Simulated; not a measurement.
Input file for the program:

Input:
```yaml
crystal:
  lattice:
    - [4.340627485, 0.0, 0.0]
    - [-2.1703137425, 3.7590936704, 0.0]
    - [0.0, 0.0, 7.0770714219]
  atoms:
    - { symbol: Cd, position: [0.6666666667, 0.3333333333, 0.4999579649] }
    - { symbol: Cd, position: [0.3333333333, 0.6666666667, 0.9999579649] }
    - { symbol: Se, position: [0.6666666667, 0.3333333333, 0.8759020351] }
    - { symbol: Se, position: [0.3333333333, 0.6666666667, 0.3759020351] }
kpoints:
  mp_grid: { grid: [7, 7, 4] }
hamiltonian:
  xc: r2scan
  pseudopotentials: { paw: { folder: ./paw }, kind: paw }
scf:
  occupations: { method: gaussian, width: 0.01 }
relax:
  f_tol: 0.01
  max_steps: 60
  cell: { stress_tol: 0.008 }
output: { eigenvalues: true }
```

Output (shortened):

```
Pseudopotential: Cd, paw, valence charge 20
Pseudopotential: Se, paw, valence charge 16
Functional definition: r2SCAN
Crystal: 4 atoms, lattice volume = 115.475 Å³
Basis set: ecut = 500 eV, 2875 PW (Γ), exchange–correlation on 128×128×216 points (64 copies of the dense FFT grid, shifted against one another)
Bands: 44, of which v1, the nominal top of the filled ones, is band 36 counted from 1 (35 counted from 0)
Symmetry: 12 space group operations
Space group: P63mc (ITA 186), of the structure as read, at distance tolerance 4.9e-5 Å
k-points: 24 of 196 (time reversal used)
SCF iter   1: F=—  HF=-27496.598529 eV  |F-HF|=—  |Δ(HF+E_count)|=         —  Δρ=5.13e-2  dr2=2.70e0  dr2_τ=5.40e-3  ethr=3.10e-3  ⟨swp⟩=6.4  Hψ=3937  notcnv=0
preconditioner: auto → Resta (q_TF=auto, 2.522 Å⁻¹)
SCF iter   2: F=—  HF=-27495.856458 eV  |F-HF|=—  |Δ(HF+E_count)|=   7.42e-1  Δρ=2.01e-2  dr2=3.14e-1  dr2_τ=2.87e-2  ethr=3.10e-3  ⟨swp⟩=3.0  Hψ=1833  notcnv=0  defer=70
SCF iter   3: F=—  HF=-27495.820937 eV  |F-HF|=—  |Δ(HF+E_count)|=   3.55e-2  Δρ=8.25e-3  dr2=5.11e-2  dr2_τ=5.65e-4  ethr=4.36e-4  ⟨swp⟩=3.4  Hψ=2069  notcnv=0  defer=70
SCF iter   4: F=—  HF=-27495.822439 eV  |F-HF|=—  |Δ(HF+E_count)|=   1.50e-3  Δρ=1.11e-3  dr2=2.73e-3  dr2_τ=4.46e-5  ethr=7.09e-5  ⟨swp⟩=2.3  Hψ=1961  notcnv=0  defer=72
SCF iter   5: F=—  HF=-27495.822392 eV  |F-HF|=—  |Δ(HF+E_count)|=   4.69e-5  Δρ=5.55e-4  dr2=3.54e-4  dr2_τ=1.84e-5  ethr=3.79e-6  ⟨swp⟩=2.0  Hψ=1776  notcnv=0  defer=72
SCF iter   6: F=—  HF=-27495.822507 eV  |F-HF|=—  |Δ(HF+E_count)|=   1.15e-4  Δρ=1.92e-4  dr2=5.53e-5  dr2_τ=1.48e-6  ethr=4.92e-7  ⟨swp⟩=2.0  Hψ=1738  notcnv=0  defer=72
SCF iter   7: F=—  HF=-27495.822553 eV  |F-HF|=—  |Δ(HF+E_count)|=   4.54e-5  Δρ=3.97e-5  dr2=1.86e-6  dr2_τ=3.06e-8  ethr=7.67e-8  ⟨swp⟩=2.0  Hψ=1426  notcnv=0  defer=72
SCF iter   8: F=-27495.822554 eV  HF=-27495.822554 eV  |F-HF|=4.47e-8  |Δ(HF+E_count)|=   1.62e-6  Δρ=6.67e-6  dr2=6.01e-8  dr2_τ=2.24e-9  ethr=1.39e-10  ⟨swp⟩=9.2  Hψ=5725  notcnv=0
SCF 1 converged in 8 iterations: F = -27495.822554 eV  dr2 = 6.01e-8
relax step   1: F+E_penalty+E_count = -27495.82255423 eV  Δ(F+E_penalty+E_count) = +0.000e0 eV  max|allowed force component| = 4.384e-4 eV/Å  Δτ_max = 0.0000 Å  P = -0.005 GPa  Ω = 115.475 Å³  (8 SCF iters, dr2 threshold 1.00e-7 eV, accepted)
Crystal: 4 atoms, lattice volume = 115.459 Å³
iter 1 solved again at ethr=3.70e-10 eV; its pass at ethr=3.10e-3 eV (dr2=2.66e-7 eV) is discarded
SCF iter   1: F=—  HF=-27495.822557 eV  |F-HF|=—  |Δ(HF+E_count)|=         —  Δρ=1.67e-5  dr2=2.95e-7  dr2_τ=3.08e-6  ethr=3.70e-10  ⟨swp⟩=3.3  Hψ=4608  notcnv=0
preconditioner: auto → Resta (q_TF=auto, 2.522 Å⁻¹)
SCF iter   2: F=—  HF=-27495.822560 eV  |F-HF|=—  |Δ(HF+E_count)|=   3.07e-6  Δρ=7.65e-6  dr2=7.78e-8  dr2_τ=4.06e-9  ethr=3.70e-10  ⟨swp⟩=2.1  Hψ=1922  notcnv=0
SCF iter   3: F=—  HF=-27495.822560 eV  |F-HF|=—  |Δ(HF+E_count)|=   1.78e-8  Δρ=4.25e-6  dr2=3.03e-8  dr2_τ=6.26e-10  ethr=1.08e-10  ⟨swp⟩=1.9  Hψ=1434  notcnv=0
SCF iter   4: F=—  HF=-27495.822560 eV  |F-HF|=—  |Δ(HF+E_count)|=   1.67e-8  Δρ=1.17e-6  dr2=2.16e-9  dr2_τ=9.50e-11  ethr=4.21e-11  ⟨swp⟩=2.9  Hψ=1884  notcnv=0
SCF iter   5: F=—  HF=-27495.822560 eV  |F-HF|=—  |Δ(HF+E_count)|=  8.59e-10  Δρ=4.04e-7  dr2=2.51e-10  dr2_τ=6.34e-12  ethr=2.99e-12  ⟨swp⟩=2.1  Hψ=1746  notcnv=0
SCF iter   6: F=-27495.822560 eV  HF=-27495.822560 eV  |F-HF|=2.18e-11  |Δ(HF+E_count)|=  1.53e-10  Δρ=1.46e-7  dr2=1.98e-11  dr2_τ=7.45e-13  ethr=1.00e-12  ⟨swp⟩=4.0  Hψ=3343  notcnv=0
SCF 2 converged in 6 iterations: F = -27495.822560 eV  dr2 = 1.98e-11
relax step   2: F+E_penalty+E_count = -27495.82256005 eV  Δ(F+E_penalty+E_count) = -5.825e-6 eV  max|allowed force component| = 2.414e-4 eV/Å  Δτ_max = 0.0001 Å  P = +0.002 GPa  Ω = 115.459 Å³  energy of the carried Pulay correction = +5.139e-6 eV  (6 SCF …
Crystal: 4 atoms, lattice volume = 115.459 Å³
iter 1 solved again at ethr=7.80e-8 eV; its pass at ethr=3.10e-3 eV (dr2=5.62e-5 eV) is discarded
SCF iter   1: F=—  HF=-27495.822555 eV  |F-HF|=—  |Δ(HF+E_count)|=         —  Δρ=7.25e-7  dr2=6.82e-11  dr2_τ=8.39e-10  ethr=7.80e-8  ⟨swp⟩=3.2  Hψ=6749  notcnv=0
preconditioner: auto → Resta (q_TF=auto, 2.522 Å⁻¹)
SCF iter   2: F=—  HF=-27495.822547 eV  |F-HF|=—  |Δ(HF+E_count)|=   7.15e-6  Δρ=4.68e-7  dr2=2.96e-11  dr2_τ=2.21e-11  ethr=1.00e-12  ⟨swp⟩=3.1  Hψ=2667  notcnv=0
SCF iter   3: F=—  HF=-27495.822547 eV  |F-HF|=—  |Δ(HF+E_count)|=  2.55e-11  Δρ=1.84e-7  dr2=8.26e-12  dr2_τ=1.89e-12  ethr=1.00e-12  ⟨swp⟩=1.0  Hψ=1056  notcnv=0
SCF iter   4: F=-27495.822547 eV  HF=-27495.822547 eV  |F-HF|=1.09e-11  |Δ(HF+E_count)|=  3.64e-12  Δρ=3.25e-8  dr2=6.74e-13  dr2_τ=3.80e-13  ethr=1.00e-12  ⟨swp⟩=4.0  Hψ=4257  notcnv=0
SCF 3 converged in 4 iterations: F = -27495.822547 eV  dr2 = 6.74e-13
relax step   3: F+E_penalty+E_count = -27495.82254740 eV  Δ(F+E_penalty+E_count) = +1.266e-5 eV  max|allowed force component| = 2.395e-4 eV/Å  Δτ_max = 0.0000 Å  P = +0.002 GPa  Ω = 115.459 Å³  stress off target by 2.25e-3 GPa  SCF on the basis re-selected at …
basis re-selected at this cell: Δ(F+E_penalty+E_count) = +1.266e-5 eV, ΔP =  0.000 GPa vs the last step
the relaxation is at rest under the 12 symmetry operations that the run kept from its start: a minimum is not shown …
SCF converged after 4 iterations
Stability not checked: this state was not tested for a lower state beside it, because too few of the mixer's solves of this state at the end of the SCF gave a …
Free energy (F): -27495.822547 eV
Harris-Foulkes:  -27495.822547 eV  (|F-HF|=1.09e-11)
Internal energy: -27495.822547 eV  (E = F + TS)
E sigma→0 (E₀):  -27495.822547 eV
Fermi energy:    7.187762 eV
--- Per-component energies (eV) ---
  E_band       = -1890.463043
  E_kinetic    = 1103.116710
  E_local      = -13401.662080  (includes V_loc(G=0)·N_el)
  E_nonlocal   = -465.007368
  E_hartree    = 6510.546498
  E_xc         = -458.623450
  E_vxc        = -627.310944  (∫ρ·V_xc dr)
  E_paw        = -12527.726373  (= ΣΔE_a)
  E_vpaw       = -1560.080011  (= ΣTr[D̂ρ^β])
  E_aug_tail   = 0.000016  (compensation charges beyond the density's cutoff)
  E_vtau       = 39.387700  (kinetic-family band-sum trace: ∫τ·v_τ [+ j·A + Jᵃ·Aᵃ] dr)
  E_ewald      = -8251.807452
  E_core_change = -4.659049  (= ΣΔE_core)
  E_smearing   =  0.000000  (= −TS)
  E_closure    =  0.000000  (closes the sum)
  Σ components = -27495.822547   (vs F -27495.822547, Δ=0.00e0)
  [band-id]    e_kinetic+e_local+e_nonlocal+2·e_hartree+e_vxc+e_vpaw+e_augmentation_tail+e_vtau = -1890.462980   (vs E_band -1890.463043, Δ=6.28e-5)
--- Forces (eV/Å), atoms counted from 1 ---
  atom   1  Cd     0.00000000     0.00000000     0.00023940
  atom   2  Cd     0.00000000     0.00000000     0.00023940
  atom   3  Se     0.00000000     0.00000000    -0.00023951
  atom   4  Se     0.00000000     0.00000000    -0.00023951
  max |Σ_I F_I| component: 2.07e-7 eV/Å
--- Stress (GPa, compression-positive) ---
        0.002250       0.000000       0.000000
        0.000000       0.002250       0.000000
        0.000000       0.000000       0.002180
  P = ⅓ Tr σ = 0.0022 GPa (0.022 kbar)
--- Band table (eV; the first three rows and the last of 24) ---
  k-point 0: bands = ["-97.7112", "-97.7111", "-57.8625", "-57.8623", "-57.8623", "-57.8623", "-57.8623", "-57.8622", "-40.6858", "-40.6857", "-40.6852", "-40.6852", "-40.6852", "-40.6852", "-40.6811", "-40.6811", "-40.6811", "-40.6811", "-6.2299", "-5.8669", …
  k-point 1: bands = ["-97.7112", "-97.7112", "-57.8624", "-57.8623", "-57.8623", "-57.8623", "-57.8623", "-57.8622", "-40.6857", "-40.6857", "-40.6852", "-40.6852", "-40.6852", "-40.6852", "-40.6811", "-40.6811", "-40.6811", "-40.6811", "-6.1763", "-5.9191", …
  k-point 2: bands = ["-97.7112", "-97.7112", "-57.8623", "-57.8623", "-57.8623", "-57.8623", "-57.8623", "-57.8623", "-40.6857", "-40.6857", "-40.6852", "-40.6852", "-40.6852", "-40.6852", "-40.6811", "-40.6811", "-40.6811", "-40.6811", "-6.0471", "-6.0471", …
  k-point 23: bands = ["-97.7113", "-97.7113", "-57.8625", "-57.8625", "-57.8624", "-57.8624", "-57.8623", "-57.8623", "-40.6857", "-40.6857", "-40.6853", "-40.6853", "-40.6852", "-40.6852", "-40.6811", "-40.6811", "-40.6811", "-40.6811", "-5.7898", …
--- Relaxed structure (2 steps of the walk, 2 accepted, 1 SCFs on fresh bases) ---
  F+E_penalty+E_count = -27495.82254740 eV   max|allowed force component| = 2.395e-4 eV/Å   (the final SCF, on the basis selected at the relaxed cell)
  cell:  # Å, volume = 115.4595 Å³
    - [4.340150555125753, 0.0, 0.0]
    - [-2.1700752775628764, 3.7586806369880352, 0.0]
    - [0.0, 0.0, 7.077654503874151]
  atoms:
    - { symbol: Cd, position: [0.6666666666666667, 0.33333333333333337, 0.49996890228015245] }
    - { symbol: Cd, position: [0.33333333333333337, 0.6666666666666667, 0.9999689022801524] }
    - { symbol: Se, position: [0.6666666666666667, 0.33333333333333337, 0.8758910977198475] }
    - { symbol: Se, position: [0.33333333333333337, 0.6666666666666667, 0.37589109771984747] }
```

Cost: around 50 core-seconds (rough) on shared cores.

Space group P6_3mc (wurtzite). Symmetry was held in the r²SCAN relaxation. Scalar-relativistic: spin–orbit coupling is off unless named, which matters more the heavier the elements.

Potentials: the earlier of the program's two PAW sets. The files were generated under PBE; for other functionals the program regenerates the frozen cores, and for LDA and PBEsol the local potential too.

The program is a plane-wave DFT code.
